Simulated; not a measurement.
Kick test of a cell of Lu2NiO4

The cell was found from a structure generator's guess, not taken from experiment.

The calculation used DFT PBE, scalar-relativistic, plane waves, PAW. Plane waves to 420 eV, a k mesh through Γ of 6×6×10 on the computed 7-atom cell and Gaussian smearing (0.02 eV); no spin polarisation.

The cell below (7 atoms, space group P4/mmm (No. 123)) is relaxed within its symmetry.

```xyz
7
Lattice="5.2646 0.0000 0.0000 0.0000 5.2646 0.0000 0.0000 0.0000 3.0275" Properties=species:S:1:pos:R:3 pbc="T T T"
Lu    0.0000    2.6323    1.5138
Lu    2.6323    0.0000    1.5138
Ni    0.0000    0.0000    0.0000
O     1.2999    1.2999    0.0000
O     1.2999    3.9647    0.0000
O     3.9647    3.9647    0.0000
O     3.9647    1.2999    0.0000
```

For the test it was strained at random (σ = 1.5 % a component), the atoms were moved at random (σ = 0.15 Å), and all was relaxed again on a coarse 4×4×4 mesh (in the run’s order of axes) with 0.10 eV smearing, with no symmetry imposed.

No Hubbard U is applied to the 3d shell of Ni. Trial moments died out on the coarse mesh, so the last step has no spin; another magnetic start might hold.

Task: Is the structure stable against such a distortion?

Result: It returns, within 1 meV/atom of the unmoved cell on that mesh and with the same symmetry when read at 0.1 Å (P2/m at 0.01 Å, so small strains and shifts remain). No instability shows in this cell; modes of other wave vectors, which need another repeat, aren't tested.

Time and hardware: 4 of the runs behind this (inputs of 7 atoms; 1 unconverged or failed) lasted 6.4 s to 3.4 min of wall time each, on one thread of Arm Neoverse V2. Among them: PBE single point, 6.4 s; PBE cell relaxation (2 runs), 91 s to 3.4 min each. Each time covers all that its run computed. The hosts were shared with other jobs. The program was a development build.
